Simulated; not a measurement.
A starting guess for Sn:

```yaml
crystal:
  lattice:
    - [-2.91590, 2.91590, 1.59095]
    - [2.91590, -2.91590, 1.59095]
    - [2.91590, 2.91590, -1.59095]
  atoms:
    - { symbol: Sn, position: [0.75000, 0.25000, 0.50000] }
    - { symbol: Sn, position: [0.00000, 0.00000, 0.00000] }
```

What pressure does the unnamed program at the PBE level (PAW) find here?

2.6 GPa.

Cell and atoms are relaxed under the start's symmetry. What changes?

The volume grows by 5.0 % and the energy changes by -10 meV/atom; space group I4_1/amd. Structure at the end of this first relaxation, on a 12×12×12 k-mesh:
```yaml
crystal:
  lattice:
    - [-2.96570, 2.96570, 1.61434]
    - [2.96570, -2.96570, 1.61434]
    - [2.96570, 2.96570, -1.61434]
  atoms:
    - { symbol: Sn, position: [0.75000, 0.25000, 0.50000] }
    - { symbol: Sn, position: [0.00000, 0.00000, 0.00000] }
```

The cell was relaxed with PBE under the symmetry of its start. Scalar-relativistic: spin–orbit coupling is off unless named, which matters more the heavier the elements.

Potentials: the later of the program's two PAW sets.
